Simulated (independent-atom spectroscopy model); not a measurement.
Ion backscattering of Eu₂Si₃Au

Material: Eu₂Si₃Au, density 7.087 g/cm³ (from a DFT-relaxed cell). Simulated ion backscattering from a thin film (Rutherford cross sections with L'Ecuyer screening, mean atomic weights, no energy loss or resonances); ideal resolution, and atoms about as light as the ion give no peak.

Conditions: 2 MeV ⁴He ions, scattering angle 170°.

```csv
energy (keV),assignment,relative intensity,kinematic factor,cross section (b/sr)
1131,Si,7.2,0.5657,0.247
1801,Eu,100.0,0.9007,5.15
1845,Au,78.3,0.9225,8.07
```

Problem. How do the shares of the listed intensity compare with the atomic fractions?

Solution. Eu: 53.9 % of the intensity, 33.3 % of the atoms; Au: 42.2 % of the intensity, 16.7 % of the atoms; Si: 3.9 % of the intensity, 50.0 % of the atoms. The Rutherford cross section grows roughly as Z².
